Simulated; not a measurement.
YN (rock salt, space group No. 225) under volume change, plane-wave PAW PBE, scaled uniformly.

```csv
V (Å³/atom),E − E(relaxed) (meV/atom),P (GPa),gap on the k-mesh (eV)
13.431,___,___,___
13.874,29.4,11.25,0.10
14.317,6.9,5.18,0.16
14.760,0.0,0.00,0.21
15.203,6.2,-4.42,0.26
15.645,___,___,___
16.088,51.1,-11.44,0.34
```

Problem. Complete the blanks.

Solution. 
- 13.431, E − E(relaxed) (meV/atom): 70.1
- 13.431, P (GPa): 18.34
- 13.431, gap on the k-mesh (eV): 0.03
- 15.645, E − E(relaxed) (meV/atom): 23.8
- 15.645, P (GPa): -8.21
- 15.645, gap on the k-mesh (eV): 0.30

Problem. What does a third-order Birch–Murnaghan fit give for V₀, B₀ and B′?

Solution. V₀ = 14.76 Å³/atom, B₀ = 159 GPa, B′ = 4.2.

Space group Fm-3m (rock salt). The PBE relaxation kept the symmetry of its start. No spin polarisation was allowed. Spin–orbit coupling is left out wherever it is not named.

Potentials: the later of the program's two PAW sets.
